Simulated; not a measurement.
SnSe:
```xyz
2
Lattice="0.0000 3.0283 3.0283 3.0283 0.0000 3.0283 3.0283 3.0283 0.0000" Properties=species:S:1:pos:R:3 pbc="T T T"
Sn     0.0000     0.0000     0.0000
Se     3.0283     3.0283     3.0283
```

Relaxed with PBE. Special points in fractions of this cell's reciprocal vectors: Γ (0.000, 0.000, 0.000); X (0.500, 0.000, 0.500); U (0.625, 0.250, 0.625); K (0.375, 0.375, 0.750); L (0.500, 0.500, 0.500); W (0.500, 0.250, 0.750).

Task: List the band energies nearest the Fermi level at these points for PBE in a plane-wave PAW code.

Result: In eV from the Fermi level; about four levels below and three above (degenerate sets whole), none deeper than 8.9 eV; points with the same levels are listed once.

| k | below | above |
|---|---|---|
| Γ | -5.32 -2.33 -2.33 -2.33 | 4.05 4.05 4.05 |
| X | -6.20 -5.53 -3.74 -3.74 | 2.90 5.05 5.05 |
| U | -7.14 -5.13 -3.28 -2.63 | 3.00 3.37 5.06 |
| L | -8.15 -2.09 -2.09 -0.18 | 0.32 1.07 1.07 |
| W | -7.05 -4.79 -4.79 -1.00 | 1.28 4.54 4.54 |

Space group Fm-3m (rock salt). The cell is a constructed one: a structure type filled with these elements; the Crystallography Open Database files this formula in space group No. 225, but the cells were not matched. It is not the phase usual at ambient conditions (space group No. 62). The cell was relaxed with PBE under the symmetry of its start; whether a distortion lowers the energy is not shown. The Fermi level of a semimetal is unsure by some 0.05 eV on such meshes. Spin–orbit coupling is left out wherever it is not named.

Potentials: the later of the program's two PAW sets.
